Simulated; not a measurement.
# Relaxation of CsZnGe

Theory: DFT PBE, scalar-relativistic, plane waves, PAW. Settings: 420 eV cutoff, 12×12×8 k-mesh, Gaussian smearing of 0.10 eV, no spin polarisation.

What was changed in BaCuGe: Ba → Cs, Cu → Zn on all its sites, cell and atoms relaxed.

Input:

```yaml
crystal:
  lattice:
    - [4.4009249087, 0.0, 0.0]
    - [-2.2004624543, 3.8113127711, 0.0]
    - [0.0, 0.0, 5.1346203517]
  atoms:
    - { symbol: Cs, position: [0.0, 0.0, 0.0] }
    - { symbol: Zn, position: [0.3333333333, 0.6666666667, 0.5] }
    - { symbol: Ge, position: [0.6666666667, 0.3333333333, 0.5] }
basis:
  ecutwfc: 420
kpoints:
  mp_grid: { grid: [12, 12, 8] }
hamiltonian:
  xc: pbe
scf:
  occupations: { method: gaussian, width: 0.1 }
output:
  forces: true
  stress: true
  eigenvalues: true
relax:
  adjacent_minimum: "off"
  f_tol: 0.01
  max_steps: 60
  cell: { stress_tol: 0.1 }
```

F is the free energy. Steps run on the plane waves of an earlier cell, but the last one, and at times one on the way, on a freshly chosen basis, so a repeated geometry can differ a little in energy.

Steps:

```csv
step,F − F(1) (eV),largest force component (eV/Å),V (Å³/atom),P (GPa)
1,0.0000,0.000,28.708,3.59
2,-0.1666,0.000,30.345,1.87
3,-0.2740,0.000,31.625,0.76
4,-0.3343,0.000,32.521,0.04
5,-0.3459,0.000,32.761,-0.14
6,-0.3466,0.000,32.516,0.06
7,-0.3636,0.000,32.516,0.36
8,-0.3678,0.000,32.986,0.09
9,-0.3681,0.000,33.145,0.01
10,-0.3684,0.000,33.145,0.01
```

Relaxed structure:

```yaml
crystal:
  lattice:
    - [4.32561, 0.00000, 0.00000]
    - [-2.16281, 3.74609, 0.00000]
    - [0.00000, 0.00000, 6.13640]
  atoms:
    - { symbol: Cs, position: [0.00000, 0.00000, 0.00000] }
    - { symbol: Zn, position: [0.33333, 0.66667, 0.50000] }
    - { symbol: Ge, position: [0.66667, 0.33333, 0.50000] }
```

Symmetry: P-6m2, No. 187, hexagonal system. Conventional cell: a = 4.326 Å, b = 4.326 Å, c = 6.136 Å, α = 90.00°, β = 90.00°, γ = 120.00°. Cs (site symmetry -6m2) has 6 Ge at 3.96 Å and 6 Zn at 3.96 Å and 6 Cs at 4.33 Å as nearest neighbours. Zn (site symmetry -6m2) is surrounded by 3 Ge at 2.50 Å. Ge (site symmetry -6m2) has 3 Zn at 2.50 Å as nearest neighbours.

The run converged. The run took about 2.7 core-minutes.